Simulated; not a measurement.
**SmIn₃: a first pass over candidate cells**

These are results of an electronic-structure code, DFT PBE, scalar-relativistic, plane waves, PAW, and for the lanthanide a 4f-in-core norm-conserving potential, not measurements. The screen uses 690 eV, coarse Γ-centred meshes (up to 0.6 Å⁻¹ on the start cell), Gaussian smearing of 0.2 eV, tolerances of 0.08 eV/Å and 0.8 GPa and 16 steps at most, with the symmetry of each start kept. No spin polarisation. Energies are free energies per atom, good to about 0.1 eV/atom between metallic cells, end volumes are rough, and groups of ends are read at 0.1 Å.

The candidates are structure types from databases with the species swapped and random cells on Wyckoff sites, with guessed sizes.

```csv
#,made from,sites,V start (Å³/atom)
1,Cu3Pd cell (P4/mmm),"Sm 1a; In 2e, 1c",24.5
2,MgTl3 cell (P6_3/mmc),Sm 2d; In 6h,25.4
3,random sites (Fm-3m),"Sm 4b; In 8c, 4a",27.6
4,VPt3 cell (Pm-3m),Sm 1a; In 3c,24.3
5,random sites (P-3m1),"Sm 1a; In 2d, 1b",30.1
6,random sites (P4/mmm),"Sm 1d; In 1c, 1a, 1b",31.3
7,random sites (P6/mmm),"Sm 1b; In 2c, 1a",26.8
8,random sites (P4/mmm),"Sm 1c; In 2g, 1a",32.2
9,random sites (Pm-3m),Sm 1b; In 3d,29.5
10,random sites (Pm-3m),"Sm 1b, 1a; In 6f",26.8
11,random sites (P4/mmm),"Sm 1b; In 2e, 1c",31.5
12,Mo3Os cell (Pm-3n),Sm 2a; In 6c,23.2
13,SmCd3 cell (Fm-3m),"Sm 4a; In 8c, 4b",24.4
14,TbZr3 cell (P-6m2),"Sm 1a; In 1b, 2i",34.2
15,random sites (I4/mmm),"Sm 2a; In 2b, 4c",26.1
16,random sites (P-6m2),"Sm 1e; In 2g, 1d",31.2
17,random sites (P4/mmm),"Sm 1d; In 2g, 1a",28.3
18,Er3Mg cell (P4/mmm),"Sm 1a; In 2h, 1b",33.1
19,random sites (Im-3m),Sm 2a; In 6b,25.8
20,random sites (P4/mmm),"Sm 1d; In 2e, 1b",30.0
```

**Question.** Which candidates end lowest after the short relaxation, and how do the others rank?

**Answer.** The lowest end has space group Pm-3m (No. 221) and 26.0 Å³/atom; candidates 1, 4 and 9 all fall into it. The lowest start before relaxing, candidate 1, is one of them. 1 other end lies within 0.1 eV/atom of it, so the top isn't resolved yet.

```tsv
#	E start (eV/atom)	E end (eV/atom)	end group	V end (Å³/atom)	finished	same end as
1	0.02	0.00	Pm-3m	26.0	yes	-
4	0.02	0.00	Pm-3m	26.0	yes	1
9	0.07	0.00	Pm-3m	25.6	yes	1
2	0.07	0.04	P6_3/mmc	25.9	yes	-
12	0.40	0.27	Pm-3n	27.1	yes	-
18	0.40	0.30	P4/mmm	28.0	yes	-
13	0.37	0.31	Fm-3m	27.5	yes	-
3	0.31	0.31	Fm-3m	27.6	yes	13
14	0.47	0.33	P-6m2	28.2	yes	-
5	0.61	0.34	P-3m1	30.3	yes	-
17	0.99	0.35	P4/mmm	29.1	yes	-
16	0.74	0.41	P-6m2	30.4	yes	-
15	0.74	0.51	Im-3m	31.8	yes	-
19	0.71	0.51	Im-3m	31.4	yes	15
6	0.67	0.52	P4/mmm	31.6	yes	-
20	2.60	0.57	P4/mmm	31.3	yes	-
11	1.02	0.61	P4/mmm	30.9	yes	-
8	2.00	0.77	P4/mmm	40.4	yes	-
7	4.17	0.84	P6/mmm	36.6	yes	-
10	8.61	1.64	Pm-3m	84.8	yes	-
```

Energies count from the lowest end; groups are read at 0.1 Å. Ends are matched loosely, so a merged end can be a slightly distorted copy, and ends listed apart can be strained forms of one structure.

The runs shown took about 19 CPU minutes on Arm Neoverse V1, a shared host. Some candidate types were left out of the draw beforehand, so a known form may be missing.

The lanthanide is trivalent by construction, without f bands, f moments or other valences.
